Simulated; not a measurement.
BP:
Space group F-43m (No. 216); a = b = c = 4.520 Å, α = β = γ = 90.00°

```tsv
atom	site	symmetry	x	y	z
B	4a	-43m	0.0000	0.0000	0.0000
P	4c	-43m	0.2500	0.2500	0.2500
```
(The calculation used a cell of 2 atoms; values per cell refer to that cell.)

This is the PBEsol-relaxed structure.

Q: All from the unnamed program at the PBEsol level (PAW), unless another level is named. Give the Born charges (a third of the trace).

A: B -0.56, P +0.56 e.

Q: And the magnitude of the largest static χ(2) component?

A: 25 pm/V.

Q: Next, the electronic dielectric constant ε∞ (DFPT)?

A: 9.30.

The cell was relaxed with PBEsol under the symmetry of its start.

Potentials: the earlier of the program's two PAW sets. The files were generated under PBE; for other functionals the program regenerates the frozen cores, and for LDA and PBEsol the local potential too.
